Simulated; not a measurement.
Task: Au2S in space group Pn-3m (No. 224; S on 2a, Au on 4c) is relaxed with DFT-PBE with PAW potentials. What lattice parameters of the conventional cell result?

Result: a = 5.328 Å.

Task: Is it a metal or does it have a gap at this level?

Result: A gap of 1.97 eV, direct.

The workflow started from a Materials Project entry (that database holds measured and hypothetical structures alike); the Crystallography Open Database files this formula in space group No. 224, but the cells were not matched. Whether it is the stable phase at ambient conditions was not checked. The cell was relaxed with PBE under the symmetry of its start; its stability against distortions is not shown here. Scalar-relativistic: spin–orbit coupling is off unless named, which matters more the heavier the elements.

Potentials: the later of the program's two PAW sets.
